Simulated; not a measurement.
The relaxed structure here is a generated cell of TaSi2: the first start was made by placing the elements on the sites of a structure type, and the end was not matched to a known phase here, so it may be hypothetical. Known forms of TaSi2 include space group No. 181.

One stationary structure of TaSi₂. All values below come from r2SCAN (plane waves to 500 eV, PAW, scalar-relativistic).

```cif
data_Si8Ta4
_chemical_formula_sum 'Si8 Ta4'
_space_group_name_H-M_alt 'P 1'
_space_group_IT_number 1
_cell_length_a 6.86480
_cell_length_b 6.86480
_cell_length_c 6.92044
_cell_angle_alpha 90.000
_cell_angle_beta 90.000
_cell_angle_gamma 142.538
loop_
_space_group_symop_operation_xyz
  'x, y, z'
loop_
_atom_site_label
_atom_site_type_symbol
_atom_site_fract_x
_atom_site_fract_y
_atom_site_fract_z
_atom_site_occupancy
Si1 Si 0.42633 0.57367 0.83733 1
Si2 Si 0.88104 0.11896 0.33063 1
Si3 Si 0.92633 0.07367 0.66267 1
Si4 Si 0.38104 0.61896 0.16937 1
Si5 Si 0.11896 0.88104 0.66937 1
Si6 Si 0.57367 0.42633 0.16267 1
Si7 Si 0.61896 0.38104 0.83063 1
Si8 Si 0.07367 0.92633 0.33733 1
Ta1 Ta 0.81390 0.18610 0.96674 1
Ta2 Ta 0.31390 0.68610 0.53326 1
Ta3 Ta 0.18610 0.81390 0.03326 1
Ta4 Ta 0.68610 0.31390 0.46674 1
```

Find the space group and the Wyckoff positions (tolerance 0.01 Å).

Space group Cmce (No. 64); a = 4.4090 Å, b = 13.0024 Å, c = 6.9204 Å, α = β = γ = 90.00°

| atom | site | symmetry | x | y | z |
|---|---|---|---|---|---|
| Si | 8f | m.. | 0.0000 | 0.0737 | 0.3373 |
| Si | 8f | m.. | 0.0000 | 0.3810 | 0.1694 |
| Ta | 8f | m.. | 0.0000 | 0.1861 | 0.0333 |

Give the shortest distances between elements (the closest pairs, up to four, under 3.6 Å).

Si–Si 2.37 Å; Si–Ta 2.56 Å; Ta–Ta 2.80 Å.

```json
{
 "volume_per_atom": "16.53 Å³",
 "band_gap": "zero (metallic)",
 "Density of states at the Fermi level": "about 0.52 states/eV/atom (0.05 eV Fermi–Dirac broadening, 11×11×7 k-mesh)"
}
```

No spin polarisation in the result.

It was reached from a disturbed copy of a P6/mmm (No. 191) cell (AFLOW prototype A2B_hP6_191_h_e (C_h, as in Cu2Te)), against which it lies -0.29 eV/atom.
